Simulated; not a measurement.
Fe3Ge2:
```yaml
crystal:
  lattice:
    - [3.94033, 0.00000, 0.00000]
    - [-1.97017, 3.41243, 0.00000]
    - [0.00000, 0.00000, 4.83088]
  atoms:
    - { symbol: Fe, position: [0.00000, 0.00000, 0.74609] }
    - { symbol: Fe, position: [0.00000, 0.00000, 0.25391] }
    - { symbol: Fe, position: [0.66667, 0.33333, 0.00000] }
    - { symbol: Ge, position: [0.66667, 0.33333, 0.50000] }
    - { symbol: Ge, position: [0.33333, 0.66667, 0.00000] }
```

Relaxed with PBEsol. The run started spin-polarised and ended ferromagnetic.

Which orbitals make up the states near the Fermi level in DFT-PBEsol with PAW potentials?

Within 0.5 eV of the Fermi level: Fe 3d 83 %, Ge 4p 10 %. Projections are on Löwdin-orthogonalised atomic valence shells; empty p or d shells of many metals are not among them.

Tabulate the density of states.

States/eV per cell of 5 atoms, in 0.25 eV bins, energy from the Fermi level.

| E (eV) | total | Fe 3d | Ge 4p | Fe 4s |
|---|---|---|---|---|
| -7.85 | 0.02 | 0.00 | 0.00 | 0.00 |
| -7.60 | 0.00 | 0.00 | 0.00 | 0.00 |
| -7.35 | 0.00 | 0.00 | 0.00 | 0.00 |
| -7.10 | 0.00 | 0.00 | 0.00 | 0.00 |
| -6.85 | 0.00 | 0.00 | 0.00 | 0.00 |
| -6.60 | 0.18 | 0.02 | 0.10 | 0.04 |
| -6.35 | 1.04 | 0.21 | 0.52 | 0.21 |
| -6.10 | 1.55 | 0.32 | 0.78 | 0.29 |
| -5.85 | 1.71 | 0.40 | 0.85 | 0.28 |
| -5.60 | 1.50 | 0.45 | 0.74 | 0.18 |
| -5.35 | 2.12 | 0.74 | 1.03 | 0.22 |
| -5.10 | 2.29 | 0.86 | 1.07 | 0.22 |
| -4.85 | 2.72 | 1.28 | 1.09 | 0.21 |
| -4.60 | 2.83 | 1.43 | 1.08 | 0.19 |
| -4.35 | 2.89 | 1.48 | 1.09 | 0.20 |
| -4.10 | 3.26 | 2.02 | 0.99 | 0.16 |
| -3.85 | 4.71 | 3.03 | 1.38 | 0.20 |
| -3.60 | 3.49 | 2.21 | 1.07 | 0.13 |
| -3.35 | 3.48 | 2.46 | 0.84 | 0.08 |
| -3.10 | 6.51 | 4.99 | 1.24 | 0.13 |
| -2.85 | 7.69 | 6.11 | 1.27 | 0.14 |
| -2.60 | 7.75 | 6.12 | 1.31 | 0.13 |
| -2.35 | 4.82 | 4.06 | 0.56 | 0.08 |
| -2.10 | 4.17 | 3.40 | 0.56 | 0.09 |
| -1.85 | 4.69 | 4.03 | 0.42 | 0.10 |
| -1.60 | 9.45 | 8.40 | 0.61 | 0.11 |
| -1.35 | 9.71 | 8.73 | 0.56 | 0.06 |
| -1.10 | 6.90 | 5.98 | 0.59 | 0.08 |
| -0.85 | 6.15 | 5.36 | 0.50 | 0.10 |
| -0.60 | 3.22 | 2.77 | 0.31 | 0.06 |
| -0.35 | 3.72 | 3.13 | 0.38 | 0.08 |
| -0.10 | 3.82 | 3.08 | 0.47 | 0.07 |
| 0.15 | 4.04 | 3.29 | 0.47 | 0.06 |
| 0.40 | 5.06 | 4.36 | 0.42 | 0.06 |
| 0.65 | 6.45 | 5.69 | 0.48 | 0.06 |
| 0.90 | 4.05 | 3.26 | 0.51 | 0.06 |
| 1.15 | 4.08 | 3.37 | 0.46 | 0.06 |
| 1.40 | 3.18 | 2.30 | 0.57 | 0.07 |
| 1.65 | 3.09 | 1.79 | 0.85 | 0.08 |
| 1.90 | 2.24 | 1.15 | 0.73 | 0.07 |
| 2.15 | 1.90 | 1.01 | 0.63 | 0.05 |
| 2.40 | 1.65 | 0.78 | 0.59 | 0.05 |
| 2.65 | 2.52 | 1.00 | 0.99 | 0.09 |
| 2.90 | 2.38 | 0.80 | 1.06 | 0.10 |
| 3.15 | 1.51 | 0.42 | 0.73 | 0.07 |
| 3.40 | 1.49 | 0.41 | 0.74 | 0.08 |
| 3.65 | 2.02 | 0.57 | 1.00 | 0.12 |
| 3.90 | 2.00 | 0.50 | 1.07 | 0.13 |
| 4.15 | 1.76 | 0.36 | 1.04 | 0.11 |
| 4.40 | 1.39 | 0.27 | 0.81 | 0.10 |
| 4.65 | 1.32 | 0.28 | 0.70 | 0.13 |

Space group P-6m2. The workflow started from a Materials Project entry (that database holds measured and hypothetical structures alike); the Crystallography Open Database copy checked does not list it. Whether it is the stable phase at ambient conditions was not checked. The PBEsol relaxation kept the symmetry of its start; whether a distortion lowers the energy is not shown. The final state is ferromagnetic, the only order run, not a proven ground state. Scalar-relativistic: spin–orbit coupling is off unless named, which matters more the heavier the elements.

Potentials: the later of the program's two PAW sets.
